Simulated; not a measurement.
A run. Input:

Input:
```yaml
crystal:
  lattice:
    - [3.8873092246, 0.0, 0.0]
    - [-1.9436546123, 3.3665085408, 0.0]
    - [0.0, 0.0, 34.0]
  periodic: [true, true, false]
  atoms:
    - { symbol: Si, position: [0.3333333333, 0.6666666667, 0.489700429] }
    - { symbol: Si, position: [0.6666666667, 0.3333333333, 0.510299571] }
    - { symbol: F, position: [0.3333333333, 0.6666666667, 0.4418123322] }
    - { symbol: F, position: [0.6666666667, 0.3333333333, 0.5581876678] }
kpoints:
  mp_grid: { grid: [12, 12, 1] }
basis: { xc_grid: 2 }
hamiltonian:
  xc: pbe
  pseudopotentials: { paw: { folder: ./paw }, kind: paw }
scf:
  occupations: { method: gaussian, width: 0.005 }
relax:
  f_tol: 0.005
  max_steps: 150
output:
  eigenvalues: true
  stress: true
  write_potential: true
  volumetric_format: []
```

Output (shortened):

```
WARN output.stress: scf.convergence.dr2_threshold = 2.5e-8 eV (the default of a walk held to its f_tol) is looser than the 4e-10 eV advised for a printed …
Pseudopotential: Si, paw, valence charge 4
Pseudopotential: F, paw, valence charge 7
Functional definition: PBE
Crystal: 4 atoms, lattice volume = 444.946 Å³
Basis set: ecut = 420 eV, 8801 PW (Γ), exchange–correlation on 54×54×480 points (8 copies of the dense FFT grid, shifted against one another)
Bands: 15, of which v1, the nominal top of the filled ones, is band 11 counted from 1 (10 counted from 0)
Symmetry: 12 space group operations
Space group: P-3m1 (ITA 164), of the structure as read, at distance tolerance 7.6e-5 Å
k-points: 19 of 144
SCF iter   1: F=—  HF=-2890.781697 eV  |F-HF|=—  |Δ(HF+E_count)|=         —  Δρ=3.49e-2  dr2=4.53e0  ethr=3.10e-3  ⟨swp⟩=14.3  Hψ=2793  notcnv=0
preconditioner: auto → none
SCF iter   2: F=—  HF=-2889.919761 eV  |F-HF|=—  |Δ(HF+E_count)|=   8.62e-1  Δρ=2.38e-2  dr2=1.37e0  ethr=3.10e-3  ⟨swp⟩=5.5  Hψ=1082  notcnv=0
SCF iter   3: F=—  HF=-2889.601478 eV  |F-HF|=—  |Δ(HF+E_count)|=   3.18e-1  Δρ=7.03e-3  dr2=1.66e-1  ethr=3.10e-3  ⟨swp⟩=3.2  Hψ=821  notcnv=0
SCF iter   4: F=—  HF=-2889.579256 eV  |F-HF|=—  |Δ(HF+E_count)|=   2.22e-2  Δρ=1.55e-3  dr2=5.60e-3  ethr=7.56e-4  ⟨swp⟩=2.8  Hψ=710  notcnv=0
SCF iter   5: F=—  HF=-2889.579717 eV  |F-HF|=—  |Δ(HF+E_count)|=   4.61e-4  Δρ=2.39e-4  dr2=1.35e-4  ethr=2.55e-5  ⟨swp⟩=3.8  Hψ=697  notcnv=0
SCF iter   6: F=—  HF=-2889.579461 eV  |F-HF|=—  |Δ(HF+E_count)|=   2.56e-4  Δρ=5.32e-5  dr2=9.40e-6  ethr=6.14e-7  ⟨swp⟩=3.3  Hψ=705  notcnv=0
SCF iter   7: F=-2889.579460 eV  HF=-2889.579460 eV  |F-HF|=3.92e-8  |Δ(HF+E_count)|=   6.39e-7  Δρ=6.03e-6  dr2=1.35e-7  ethr=2.84e-9  ⟨swp⟩=16.1  Hψ=3468  notcnv=0
SCF 1 converged in 7 iterations: F = -2889.579460 eV  dr2 = 1.35e-7
relax step   1: F+E_penalty+E_count = -2889.57946034 eV  Δ(F+E_penalty+E_count) = +0.000e0 eV  max|allowed force component| = 2.387e-1 eV/Å  Δτ_max = 0.0000 Å  (7 SCF iters, dr2 threshold 6.25e-7 eV, accepted)
Crystal: 4 atoms, lattice volume = 444.946 Å³
iter 1 solved again at ethr=1.76e-5 eV; its pass at ethr=3.10e-3 eV (dr2=3.86e-3 eV) is discarded
SCF iter   1: F=—  HF=-2889.583224 eV  |F-HF|=—  |Δ(HF+E_count)|=         —  Δρ=1.61e-3  dr2=3.84e-3  ethr=1.76e-5  ⟨swp⟩=4.2  Hψ=1486  notcnv=0
preconditioner: auto → none
SCF iter   2: F=—  HF=-2889.582459 eV  |F-HF|=—  |Δ(HF+E_count)|=   7.65e-4  Δρ=7.35e-4  dr2=7.48e-4  ethr=1.75e-5  ⟨swp⟩=4.0  Hψ=714  notcnv=0
SCF iter   3: F=—  HF=-2889.582514 eV  |F-HF|=—  |Δ(HF+E_count)|=   5.53e-5  Δρ=4.08e-4  dr2=3.64e-4  ethr=3.40e-6  ⟨swp⟩=3.1  Hψ=647  notcnv=0
SCF iter   4: F=—  HF=-2889.582439 eV  |F-HF|=—  |Δ(HF+E_count)|=   7.54e-5  Δρ=9.56e-5  dr2=1.09e-5  ethr=1.66e-6  ⟨swp⟩=3.6  Hψ=671  notcnv=0
SCF iter   5: F=-2889.582444 eV  HF=-2889.582444 eV  |F-HF|=1.25e-7  |Δ(HF+E_count)|=   4.81e-6  Δρ=1.22e-5  dr2=1.90e-7  ethr=1.62e-8  ⟨swp⟩=19.6  Hψ=3449  notcnv=0
SCF 2 converged in 5 iterations: F = -2889.582444 eV  dr2 = 1.90e-7
relax step   2: F+E_penalty+E_count = -2889.58244369 eV  Δ(F+E_penalty+E_count) = -2.983e-3 eV  max|allowed force component| = 6.598e-2 eV/Å  Δτ_max = 0.0199 Å  (5 SCF iters, dr2 threshold 3.56e-6 eV, accepted)
Crystal: 4 atoms, lattice volume = 444.946 Å³
SCF iter   1: F=—  HF=-2889.583315 eV  |F-HF|=—  |Δ(HF+E_count)|=         —  Δρ=5.00e-4  dr2=3.66e-4  ethr=1.60e-5  ⟨swp⟩=4.6  Hψ=1028  notcnv=0
preconditioner: auto → none
SCF iter   2: F=—  HF=-2889.583235 eV  |F-HF|=—  |Δ(HF+E_count)|=   7.99e-5  Δρ=2.26e-4  dr2=7.29e-5  ethr=1.66e-6  ⟨swp⟩=3.7  Hψ=813  notcnv=0
SCF iter   3: F=—  HF=-2889.583105 eV  |F-HF|=—  |Δ(HF+E_count)|=   1.30e-4  Δρ=1.25e-4  dr2=3.18e-5  ethr=3.31e-7  ⟨swp⟩=2.8  Hψ=640  notcnv=0
SCF iter   4: F=—  HF=-2889.583099 eV  |F-HF|=—  |Δ(HF+E_count)|=   5.75e-6  Δρ=2.96e-5  dr2=9.75e-7  ethr=1.45e-7  ⟨swp⟩=3.0  Hψ=633  notcnv=0
SCF iter   5: F=-2889.583100 eV  HF=-2889.583099 eV  |F-HF|=2.57e-8  |Δ(HF+E_count)|=   6.04e-7  Δρ=3.28e-6  dr2=1.33e-8  ethr=1.24e-9  ⟨swp⟩=17.1  Hψ=3069  notcnv=0
SCF 3 converged in 5 iterations: F = -2889.583100 eV  dr2 = 1.33e-8
relax step   3: F+E_penalty+E_count = -2889.58309950 eV  Δ(F+E_penalty+E_count) = -6.558e-4 eV  max|allowed force component| = 2.901e-2 eV/Å  Δτ_max = 0.0062 Å  (5 SCF iters, dr2 threshold 2.72e-7 eV, accepted)
Crystal: 4 atoms, lattice volume = 444.946 Å³
SCF iter   1: F=—  HF=-2889.583297 eV  |F-HF|=—  |Δ(HF+E_count)|=         —  Δρ=5.30e-5  dr2=7.62e-6  ethr=8.17e-8  ⟨swp⟩=2.8  Hψ=901  notcnv=0
preconditioner: auto → none
SCF iter   2: F=—  HF=-2889.583125 eV  |F-HF|=—  |Δ(HF+E_count)|=   1.72e-4  Δρ=1.88e-5  dr2=3.63e-7  ethr=3.47e-8  ⟨swp⟩=3.1  Hψ=798  notcnv=0
SCF iter   3: F=-2889.583125 eV  HF=-2889.583125 eV  |F-HF|=5.33e-8  |Δ(HF+E_count)|=   1.10e-7  Δρ=5.64e-6  dr2=3.14e-8  ethr=2.92e-10  ⟨swp⟩=16.3  Hψ=2945  notcnv=0
SCF 4 converged in 3 iterations: F = -2889.583125 eV  dr2 = 3.14e-8
relax step   4: F+E_penalty+E_count = -2889.58312518 eV  Δ(F+E_penalty+E_count) = -2.568e-5 eV  max|allowed force component| = 5.069e-3 eV/Å  Δτ_max = 0.0005 Å  (3 SCF iters, dr2 threshold 6.43e-8 eV, accepted)
Crystal: 4 atoms, lattice volume = 444.946 Å³
SCF iter   1: F=—  HF=-2889.583295 eV  |F-HF|=—  |Δ(HF+E_count)|=         —  Δρ=1.62e-5  dr2=4.99e-7  ethr=1.64e-8  ⟨swp⟩=2.2  Hψ=800  notcnv=0
preconditioner: auto → none
SCF iter   2: F=—  HF=-2889.583126 eV  |F-HF|=—  |Δ(HF+E_count)|=   1.69e-4  Δρ=7.10e-6  dr2=4.55e-8  ethr=2.27e-9  ⟨swp⟩=3.2  Hψ=743  notcnv=0
SCF iter   3: F=-2889.583126 eV  HF=-2889.583126 eV  |F-HF|=1.04e-8  |Δ(HF+E_count)|=   4.11e-8  Δρ=2.74e-6  dr2=1.37e-8  ethr=1.14e-10  ⟨swp⟩=13.6  Hψ=2683  notcnv=0
SCF 5 converged in 3 iterations: F = -2889.583126 eV  dr2 = 1.37e-8
relax step   5: F+E_penalty+E_count = -2889.58312602 eV  Δ(F+E_penalty+E_count) = -8.383e-7 eV  max|allowed force component| = 6.186e-5 eV/Å  Δτ_max = 0.0001 Å  (3 SCF iters, accepted)
WARN: The output density's exchange-correlation potential varies sharply where the density is thin …
the relaxation is at rest under the 12 symmetry operations that the run kept from its start: a minimum is not shown …
SCF converged after 3 iterations
Stability not checked: this state was not tested for a lower state beside it, because too few of the mixer's solves of this state at the end of the SCF gave a …
Free energy (F): -2889.583126 eV
Harris-Foulkes:  -2889.583126 eV  (|F-HF|=1.04e-8)
Internal energy: -2889.583126 eV  (E = F + TS)
E sigma→0 (E₀):  -2889.583126 eV
Fermi energy:    -6.107244 eV
--- Per-component energies (eV) ---
  E_band       = -336.496994
  E_kinetic    = 478.479313
  E_local      = -23700.159096  (includes V_loc(G=0)·N_el)
  E_nonlocal   = 218.727159
  E_hartree    = 11553.710354
  E_xc         = -266.418434
  E_vxc        = -292.238272  (∫ρ·V_xc dr)
  E_paw        = -1432.870710  (= ΣΔE_a)
  E_vpaw       = -148.731227  (= ΣTr[D̂ρ^β])
  E_aug_tail   = 0.001484  (compensation charges beyond the density's cutoff)
  E_ewald      = 10258.946803
  E_smearing   =  0.000000  (= −TS)
  E_closure    =  0.000000  (closes the sum)
  Σ components = -2889.583126   (vs F -2889.583126, Δ=0.00e0)
  [band-id]    e_kinetic+e_local+e_nonlocal+2·e_hartree+e_vxc+e_vpaw+e_augmentation_tail = -336.499930   (vs E_band -336.496994, Δ=-2.94e-3)
--- Forces (eV/Å), atoms counted from 1 ---
  atom   1  Si     0.00000000     0.00000000     0.00000648
  atom   2  Si     0.00000000     0.00000000    -0.00000648
  atom   3  F      0.00000000     0.00000000     0.00006186
  atom   4  F      0.00000000     0.00000000    -0.00006186
  max |Σ_I F_I| component: 3.35e-17 eV/Å
--- 2D stress c σ (N/m, compression-positive) ---
        1.361562       0.000000       0.000000
        0.000000       1.361562       0.000000
        0.000000       0.000000       0.000000
  P = ½ c Tr σ = 1.3616 N/m
--- Band table (eV; the first three rows and the last of 19) ---
  k-point 0: bands = ["-30.9136", "-30.8890", "-16.8741", "-13.7315", "-12.2829", "-11.6183", "-11.6183", "-11.4804", "-11.4804", "-6.3922", "-6.3922", "-5.8223", "-2.6572", "-2.6572", "-2.4148"]
  k-point 1: bands = ["-30.9118", "-30.8880", "-16.8096", "-13.7354", "-12.2989", "-11.6693", "-11.6334", "-11.4832", "-11.4721", "-6.9791", "-6.5240", "-5.5567", "-2.7928", "-2.3628", "-1.9715"]
  k-point 2: bands = ["-30.9067", "-30.8851", "-16.6190", "-13.7530", "-12.3444", "-11.8088", "-11.6735", "-11.4924", "-11.4490", "-7.9599", "-6.8190", "-5.2131", "-3.1462", "-1.5866", "-0.9031"]
  k-point 18: bands = ["-30.8769", "-30.8769", "-14.6690", "-14.6690", "-12.3675", "-12.3675", "-12.3092", "-11.7124", "-10.7476", "-10.7476", "-9.0515", "-2.0483", "-2.0483", "-0.3567", "-0.0926"]
--- Relaxed structure (5 steps of the walk, 5 accepted, 0 SCFs on fresh bases) ---
  F+E_penalty+E_count = -2889.58312602 eV   max|allowed force component| = 6.186e-5 eV/Å
  cell:  # Å, volume = 444.9464 Å³
    - [3.8873092245600542, 0.0, 0.0]
    - [-1.9436546122800271, 3.366508540834594, 0.0]
    - [0.0, 0.0, 34.0]
  atoms:
    - { symbol: Si, position: [0.3333333333333333, 0.6666666666666666, 0.4892824465626615] }
    - { symbol: Si, position: [0.6666666666666666, 0.3333333333333333, 0.5107175534373385] }
    - { symbol: F, position: [0.3333333333333333, 0.6666666666666666, 0.44143124916200593] }
    - { symbol: F, position: [0.6666666666666666, 0.3333333333333333, 0.558568750837994] }
```

Cost: around 40 core-seconds (rough) on shared cores.

This run is a variant of the relaxed cell: strain -2 % along x, -2 % along y, atoms relaxed.

The layer was typed in or built on a layer type; whether it exists free-standing was not checked. The strained cell keeps its size and symmetry.

Potentials: the earlier of the program's two PAW sets.

The program is a plane-wave DFT code.
